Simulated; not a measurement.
Given:

MgSiN₂:
Space group Pna2₁ (No. 33); a = 5.276 Å, b = 6.472 Å, c = 4.994 Å, α = β = γ = 90.00°

| atom | site | symmetry | x | y | z |
|---|---|---|---|---|---|
| N | 4a | 1 | 0.0483 | 0.0956 | 0.3470 |
| N | 4a | 1 | 0.1089 | 0.6555 | 0.4099 |
| Si | 4a | 1 | 0.0702 | 0.1255 | 0.9995 |
| Mg | 4a | 1 | 0.4159 | 0.1228 | 0.4877 |

This is the PBEsol-relaxed structure.

Question: All from DFT-PBEsol with PAW potentials, unless another level is named. Give the formation energy from the elements (no fitted shifts).

Answer: -1.27 eV/atom.

Question: Next, the conduction-band minimum?

Answer: at Γ.

Question: Predict the weight of the conduction-edge state by species (Voronoi cells).

Answer: N 54 %, Mg 30 %, Si 16 %.

Space group Pna2_1. The PBEsol relaxation kept the symmetry of its start; of distortions, only those at the zone centre were tested. The references are the lowest solids computed at this level, not always the standard phases (solids in place of the gases).

Potentials: the later of the program's two PAW sets.
